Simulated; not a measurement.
# SiGe, first-principles data

SiGe:
```xyz
4
Lattice="3.9197 0.0000 0.0000 0.0000 3.9256 0.0000 0.0000 0.0000 5.5340" Properties=species:S:1:pos:R:3 pbc="T T T"
Si     2.9398     0.0000     4.8713
Si     0.9799     0.0000     0.6628
Ge     0.9799     1.9628     2.0429
Ge     2.9398     1.9628     3.4911
```

Space group Pmma (No. 51); conventional cell a = 3.920 Å, b = 3.926 Å, c = 5.534 Å, α = β = γ = 90.00°.

Method: the unnamed program at the PBEsol level (PAW). Structure relaxed to zero pressure with the same functional. Other levels are named where they apply.

### Cell and energy

- Volume per atom = 21.29 Å³
- Density = 3.93 g/cm³
- Formation energy from the elements (no fitted shifts) = 0.013 eV/atom

### Electronic structure

Band gap: 0.27 eV (indirect)
Valence-band maximum: at Γ
Conduction-band minimum: on the S–Y line, 5 % of the way from S (k = 0.477, 0.500, 0.000 in fractions of the reciprocal vectors) (2 equivalent valleys)
Smallest direct gap on the standard path: 0.48 eV
Electron effective mass: 0.30, 0.42, 0.62 mₑ (principal values)
Electron effective mass with spin–orbit coupling: 0.30, 0.42, 0.62 mₑ (principal values)
Hole effective mass: 0.058, 0.23, 2.0 mₑ (principal values)
Hole effective mass with spin–orbit coupling: 0.071, 0.22, 0.25 mₑ (principal values)
Gap with spin–orbit coupling: 0.23 eV

### Mechanics

* **Bulk modulus (Birch–Murnaghan fit)**: 81.1 GPa
* **Pressure derivative B′**: 4.5
* **Elastic constants (relaxed ions, GPa)**: C11 = 165, C22 = 165, C33 = 136, C12 = 26.8, C13 = 52.5, C23 = 53.9, C44 = 67.8, C55 = 67.9, C66 = 42.2
* **Mechanical stability**: stable (all eigenvalues of C positive)
* **Hill bulk and shear moduli**: 81.3 and 56.2 GPa
* **Young's modulus**: 137 GPa
* **Poisson's ratio**: 0.22
* **Debye temperature from the elastic constants**: 449 K

### Phonons

- Highest zone-centre frequency (without LO–TO term) = 480 cm⁻¹
- Zone-centre stability = no imaginary mode at Γ

The start of the workflow was typed in or built on a structure type; neither database checked (COD, Materials Project) lists it. Its standing as an ambient phase is unchecked. The cell was relaxed with PBEsol under the symmetry of its start. The references are the lowest solids computed at this level, not always the standard phases. Spin–orbit coupling is left out wherever it is not named.

Potentials: the earlier of the program's two PAW sets. The files were generated under PBE; for other functionals the program regenerates the frozen cores, and for LDA and PBEsol the local potential too.
